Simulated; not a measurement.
# InSb₂As₃ and its competing phases

Method: DFT PBE, scalar-relativistic, plane waves, PAW. All cells share a 420 eV cutoff and Γ-centred k meshes spaced at most about 0.3 Å⁻¹ (about 0.25 or finer for metals, 2π included). No spin polarisation.

Energies over the elements count from the elements' standard structures at the same level, with no fitted energy shifts.

All energies are static (0 K, no zero-point motion). These runs have no spin–orbit coupling, which can matter for Sb. The reference form of As is held partly by dispersion forces, which this level lacks.

The competitors are the elements and 9 reference phases of this chemical system (from databases or known types, among them In2Sb, In2SbAs, In3As, In3Sb, In5Sb3, InAs, InSb, InSb3), relaxed at the same level; other known phases may be missing.

The candidate was reached from: random cell.

```cif
data_structure
_symmetry_space_group_name_H-M 'P4/mmm'
_symmetry_Int_Tables_number 123
_cell_length_a 3.9620
_cell_length_b 3.9620
_cell_length_c 10.5956
_cell_angle_alpha 90.000
_cell_angle_beta 90.000
_cell_angle_gamma 90.000
_cell_volume 166.33
loop_
_atom_site_label
_atom_site_type_symbol
_atom_site_symmetry_multiplicity
_atom_site_Wyckoff_symbol
_atom_site_fract_x
_atom_site_fract_y
_atom_site_fract_z
_atom_site_occupancy
In1 In 1 a 0.00000 0.00000 0.00000 1
Sb1 Sb 2 g 0.00000 0.00000 0.28739 1
As1 As 2 e 0.50000 0.00000 0.50000 1
As2 As 1 c 0.50000 0.50000 0.00000 1
```

The lowest competing mixture at this composition:

```
phase      space group             source  share of atoms  ΔE_f (eV/atom)
 InAs  F-43m (No. 216)  Materials Project          0.3333          -0.244
 SbAs    R3m (No. 160)  Materials Project          0.6667          -0.010
```

Question: What are the hull's energy here, the candidate's formation energy and its margin?

Answer: The hull lies at -0.088 eV/atom, the weighted sum of the last column. The candidate has 0.358 eV/atom, which is 0.45 eV/atom above it. The candidate matches no cell in the subsets of the Crystallography Open Database and the Materials Project at hand. The margin is far too high for a likely synthesis.
